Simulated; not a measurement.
# Rb₂IrF₆ single point

The input, for the program (plane waves, PAW):

```yaml
crystal:
  lattice:
    - [6.05057463, 0.0, 0.0]
    - [-3.02528681, 5.23995385, 0.0]
    - [0.0, 0.0, 4.86090442]
  atoms:
    - { symbol: F, position: [0.1626, 0.8374, 0.226] }
    - { symbol: F, position: [0.1626, 0.3252, 0.226] }
    - { symbol: F, position: [0.6748, 0.8374, 0.226] }
    - { symbol: F, position: [0.8374, 0.1626, 0.774] }
    - { symbol: F, position: [0.3252, 0.1626, 0.774] }
    - { symbol: F, position: [0.8374, 0.6748, 0.774] }
    - { symbol: Rb, position: [0.3333, 0.6667, 0.7088] }
    - { symbol: Rb, position: [0.6667, 0.3333, 0.2912] }
    - { symbol: Ir, position: [0.0, 0.0, 0.0] }
  symmetry: { tolerance: 0.0003 }
kpoints:
  mp_grid: { grid: [7, 7, 7], shift: [0, 0, 0] }
  band_path:
    path:
      - [0.0, 0.0, 0.0]
      - [0.5, 1.6e-07, 0.0]
      - [0.33333333, 0.33333349, 0.0]
      - [0.0, 0.0, 0.0]
      - [0.0, 0.0, 0.5]
      - [0.5, 1.6e-07, 0.5]
      - [0.33333333, 0.33333349, 0.5]
      - [0.0, 0.0, 0.5]
      - [0.5, 1.6e-07, 0.5]
      - [0.5, 1.6e-07, 0.0]
      - [0.33333333, 0.33333349, 0.5]
    npoints: 6
magnetization:
  spin_polarized: false
scf:
  occupations: { method: gaussian, width: 0.0541 }
  lower_state_search: "off"
  max_iter: 200
hamiltonian:
  pseudopotentials: { kind: paw }
  xc: r2scan
basis:
  ecutwfc: 500
  fft_grid_basis: typed
output:
  forces: true
  stress: true
  eigenvalues: true
  bader: true
  populations: true
  elf: true
  write_potential: true
  volumetric_format: npy
  dos:
    e_range: [-12, 8]
    de: 0.05
    projected: { site_lists: { F: [F], Ir: [Ir], Rb: [Rb] } }
checkpoint:
  read: saved_state
```

The saved state is an earlier solution for the same cell, perhaps on another mesh. 

Output (shortened):

```
Warning: the atoms were moved onto the symmetric positions of the space group found under crystal.symmetry.tolerance 3.0e-4 (fractional; no operation is sought that the atoms, as they stand in a round, miss by more than twice it, and no atom is moved by as much as it), and the run uses the moved positions.
Pseudopotentials: kind: paw
Pseudopotential: F, paw, valence charge 7, recommended cutoff 500 eV (meta_gga), F.paw
Pseudopotential: Rb, paw, valence charge 9, recommended cutoff 500 eV (meta_gga), Rb.paw
Pseudopotential: Ir, paw, valence charge 17, recommended cutoff 500 eV (meta_gga), Ir.paw
Functional definition: r2SCAN
  exchange = r2scan_x(k0 = k0, k1 = k1, a1 = a1)
  correlation = r2scan_c
Crystal: 9 atoms, lattice volume = 154.114 Å³
Basis set: ecut = 500 eV, 3869 PW (Γ), exchange–correlation on 180×180×144 points (64 copies of the dense FFT grid, shifted against one another)
Bands: 48, of which v1, the nominal top of the filled ones, is band 39 counted from 1 (38 counted from 0)
Symmetry: 12 space group operations
Space group: P-3m1 (ITA 164), of the structure as read, at distance tolerance 1.6e-3 Å
k-points: 44 of 343
Initial density: read from a saved state, or passed on in memory by an earlier SCF of this step, an earlier step, the calling program or the single point that the run made first
Functional: x = r2scan, c = r2scan; τ floored in thin density (d = 2e-4 eV/Å³)
SCF iter   1: F=-23367.0553 eV  Δρ=1.08e-3  dr2=2.77e-4  dr2_τ=1.21e-3
SCF iter   2: F=-23367.0553 eV  Δρ=9.28e-4  dr2=5.15e-4  dr2_τ=7.54e-5
SCF iter   3: F=-23367.0555 eV  Δρ=4.08e-4  dr2=9.65e-5  dr2_τ=3.30e-5
SCF iter   4: F=-23367.0554 eV  Δρ=1.70e-4  dr2=2.48e-5  dr2_τ=1.46e-6
SCF iter   5: F=-23367.0554 eV  Δρ=7.27e-5  dr2=1.16e-5  dr2_τ=1.58e-7
SCF iter   6: F=-23367.0554 eV  Δρ=6.05e-5  dr2=8.80e-6  dr2_τ=1.13e-7
SCF iter   7: F=-23367.0554 eV  Δρ=4.76e-5  dr2=3.46e-6  dr2_τ=1.44e-7
SCF iter   8: F=-23367.0554 eV  Δρ=4.24e-5  dr2=1.05e-6  dr2_τ=1.42e-7
SCF iter   9: F=-23367.0554 eV  Δρ=6.63e-6  dr2=2.04e-8  dr2_τ=4.62e-9
Free energy (F): -23367.0554 eV
Harris-Foulkes:  -23367.0554 eV  (|F-HF|=6.22e-9)
Internal energy: -23367.0205 eV  (E = F + TS)
E sigma→0 (E₀):  -23367.0380 eV
Entropy (-TS):   -0.0349 eV (-3.879 meV/atom)
Fermi energy:    3.7054 eV
--- Per-component energies (eV) ---
  E_band       = -831.6974
  E_kinetic    = 2242.9895
  E_local      = -7550.9407  (includes V_loc(G=0)·N_el)
  E_nonlocal   = 854.4673
  E_hartree    = 2791.8936
  E_xc         = -975.2138
  E_vxc        = -1324.6482  (∫ρ·V_xc dr)
  E_paw        = -15733.4892  (= ΣΔE_a)
  E_vpaw       = -725.4528  (= ΣTr[D̂ρ^β])
  E_aug_tail   = 0.0063  (compensation charges beyond the density's cutoff)
  E_vtau       = 88.0913  (kinetic-family band-sum trace: ∫τ·v_τ [+ j·A + Jᵃ·Aᵃ] dr)
  E_ewald      = -4995.9344
  E_core_change = -0.7991  (= ΣΔE_core)
  E_smearing   = -0.0349  (= −TS)
--- Forces (eV/Å), atoms counted from 1 ---
  atom   1  F     -1.1088     0.6401    -0.8088
  atom   2  F      0.0000    -1.2803    -0.8088
  atom   3  F      1.1088     0.6401    -0.8088
  atom   4  F      1.1088    -0.6401     0.8088
  atom   5  F     -1.1088    -0.6401     0.8088
  atom   6  F      0.0000     1.2803     0.8088
  atom   7  Rb     0.0000     0.0000     0.0410
  atom   8  Rb     0.0000     0.0000    -0.0410
  atom   9  Ir     0.0000     0.0000     0.0000
--- Stress (GPa, compression-positive) ---
       -7.5488       0.0000       0.0000
        0.0000      -7.5488       0.0000
        0.0000       0.0000      -6.4108
  P = ⅓ Tr σ = -7.1695 GPa (-71.695 kbar)
--- Löwdin populations: 9 sites ---
  site symbol       q [e]
     0      F      7.5395
     1      F      7.5395
     2      F      7.5395
     3      F      7.5395
     4      F      7.5395
     5      F      7.5395
     6     Rb      8.1516
     7     Rb      8.1516
     8     Ir     15.2167
  spilling = 0.0032 (of n_electrons = 77.0000)
```

Origin: a known structure type with other elements, at an estimated volume, so it need not be a known compound. Caveats: many states at the Fermi level without spin polarisation, so a magnetic state may lie lower; atoms or cell far from equilibrium.

Time and hardware: the run behind this (9 atoms in its input) needed 86 s of wall time on one thread (processor not recorded). The program was a development build.
